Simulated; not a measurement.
# TaAg₂Br₂, before and after

The cell of TaAg₂Br₂ is invented: species swapped into a database cell of Ho2CF2 (P-3m1, No. 164), with Br on the Ho sites, Ta on the C sites and Ag on the F sites. Lengths were set from tabulated atomic sizes, so they are only a guess.

start.cif

```cif
data_structure
_symmetry_space_group_name_H-M 'P 1'
_symmetry_Int_Tables_number 1
_cell_length_a 4.1365
_cell_length_b 4.1365
_cell_length_c 7.1407
_cell_angle_alpha 90.000
_cell_angle_beta 90.000
_cell_angle_gamma 120.000
_cell_volume 105.81
loop_
_atom_site_label
_atom_site_type_symbol
_atom_site_fract_x
_atom_site_fract_y
_atom_site_fract_z
_atom_site_occupancy
Ta1 Ta 0.00000 0.00000 0.00000 1
Ag1 Ag 0.66667 0.33333 0.38739 1
Ag2 Ag 0.33333 0.66667 0.61261 1
Br1 Br 0.33333 0.66667 0.21338 1
Br2 Br 0.66667 0.33333 0.78662 1
```

Level of theory: DFT PBE, scalar-relativistic, plane waves, PAW. Cutoff 420 eV, Gaussian smearing, Γ-centred meshes. Cell and atoms relax first on a coarse mesh and then on a finer one. In between, the cell is made exact in the group found at 0.06 Å. In metals the finer mesh still leaves noise of several meV/atom or more. The steps can't lower the symmetry of their start.

end.cif

```cif
data_structure
_symmetry_space_group_name_H-M 'P 1'
_symmetry_Int_Tables_number 1
_cell_length_a 4.0758
_cell_length_b 4.0758
_cell_length_c 10.6902
_cell_angle_alpha 90.000
_cell_angle_beta 90.000
_cell_angle_gamma 120.000
_cell_volume 153.80
loop_
_atom_site_label
_atom_site_type_symbol
_atom_site_fract_x
_atom_site_fract_y
_atom_site_fract_z
_atom_site_occupancy
Ta1 Ta 0.00000 0.00000 0.00000 1
Ag1 Ag 0.66667 0.33333 0.43942 1
Ag2 Ag 0.33333 0.66667 0.56058 1
Br1 Br 0.33333 0.66667 0.12761 1
Br2 Br 0.66667 0.33333 0.87239 1
```

The symmetry stays P-3m1 (No. 164). The volume per atom grows by 45.3 %, from 21.2 to 30.8 Å³. The shortest distance goes from 2.69 Å (Ag–Br) to 2.69 Å (Ag–Ag). The ratio c/a of the conventional cell changes by a factor of 1.52. The energy falls by about 0.53 eV/atom (the start's value is from the coarse mesh).

```json
{"Volume per atom": "30.76 Å³", "Density": "6.01 g/cm³", "Energy over the elements": "+0.39 eV/atom", "Gap on the 12×12×4 mesh of the 5-atom cell": "0 eV (a metal)", "Net moment per atom": "0.60 μB", "Moment by site": "Ta 1.8 μB"}
```

The zero of energy is the elements' standard structures at the same level; no fitted shifts are applied. The references include crystalline Br. It can't be a ground state, since the elements alone are lower.

The last run used collinear spin and Gaussian smearing of 0.10 eV. Weakly bound directions are ill-defined at this level, which has no dispersion term. Spin–orbit coupling, which can matter for Ta, is left out. The reference form of Br is held partly by dispersion forces, which this level lacks. Another magnetic order may lie lower. Symmetry constrained the relaxation, so the result can be a saddle point. In all, the 3 runs took 5.8 min on 1 thread of INTEL(R) XEON(R) PLATINUM 8581C CPU @ 2.30GHz (Emerald Rapids), with other jobs on the host. Site moments count only spheres around the atoms; the net moment includes the space between them.
